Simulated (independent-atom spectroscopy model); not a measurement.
# X-ray reflectivity of GaN / Si

Calculated: specular X-ray reflectivity by Parratt recursion with Névot-Croce roughness and Henke factors; no beam divergence or background; θ is the grazing angle of incidence, not 2θ. Photon energy 8047.8 eV; layers from the top.

| layer | density (g/cm³) | thickness (nm) | roughness of its top (nm) |
| --- | --- | --- | --- |
| GaN | 5.88 | 1.79 | 0.6 |
| Si | 2.33 | substrate | 0.3 |

(θ (°), log₁₀ R): (0.100, -0.01), (0.150, -0.02), (0.200, -0.04), (0.250, -0.70), (0.300, -1.13), (0.350, -1.40), (0.400, -1.61), (0.450, -1.78), (0.500, -1.92), (0.550, -2.06), (0.600, -2.18), (0.650, -2.29), (0.700, -2.39), (0.750, -2.49), (0.800, -2.59), (0.850, -2.69), (0.900, -2.78), (0.950, -2.88), (1.000, -2.97), (1.050, -3.06), (1.100, -3.16), (1.150, -3.25), (1.200, -3.35), (1.250, -3.44), (1.300, -3.54), (1.350, -3.64), (1.400, -3.74), (1.450, -3.84), (1.500, -3.95), (1.550, -4.05), (1.600, -4.17), (1.650, -4.28), (1.700, -4.40), (1.750, -4.51), (1.800, -4.64), (1.850, -4.76), (1.900, -4.89), (1.950, -5.03), (2.000, -5.16), (2.050, -5.30)

The reflectivity stays below one half from 0.25° on. Away from its ends the grid shows no minima deeper than 0.02 in log₁₀ R, and log₁₀ R is -5.3 at 2.05°.
